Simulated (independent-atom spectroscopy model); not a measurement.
Calculated thin-foil intensities (RBEB ionisation, xraylib yields and rates) for an ideal detector. Only a fixed set of main lines is modelled (Kα, Kβ; from Sc Lℓ, Lη, Lα, Lβ1-4,6,15, Lγ1-3; from Gd Mα and Mβ, which are rough), and Siegbahn partners within 80 eV are merged at their weighted mean. Lines under 0.5 % are left out. Conditions: 80 keV beam, spectrum up to 40 keV.

Q: Every element of the compound shows at least one peak. Which elements are present, and in what ratio?

```tsv
energy (keV)	relative intensity
1.348	100.0
1.388	35.4
2.253	1.4
2.558	37.8
2.683	13.6
2.755	3.1
2.836	2.1
2.965	0.77
3.181	0.52
5.943	3.2
6.716	74.0
6.790	0.84
7.471	6.1
7.526	32.2
7.635	0.74
7.653	8.4
7.910	12.5
8.757	5.7
9.072	3.5
19.150	3.4
19.279	6.5
21.649	1.7
```

In this model the signal per atom, relative to the largest, is 1.00 for the peak at 1.348, 0.945 for the peak at 2.558.

A: Ho₅Ru₂. Assignments: 1.348 Ho Mα1,2, 1.388 Ho Mβ, 2.253 Ru Lℓ, 2.558 Ru Lα1,2, 2.683 Ru Lβ1, 2.755 Ru Lβ3,4, 2.836 Ru Lβ2,15, 2.965 Ru Lγ1, 3.181 Ru Lγ2,3, 5.943 Ho Lℓ, 6.716 Ho Lα1,2, 6.790 Ho Lη, 7.471 Ho Lβ4, 7.526 Ho Lβ1, 7.635 Ho Lβ6, 7.653 Ho Lβ3, 7.910 Ho Lβ2,15, 8.757 Ho Lγ1, 9.072 Ho Lγ2,3, 19.150 Ru Kα2, 19.279 Ru Kα1, 21.649 Ru Kβ1,3. Intensity over signal per atom gives Ho 100.0/1.00 ≈ 100, Ru 37.8/0.945 ≈ 40, in the ratio 5 : 2.
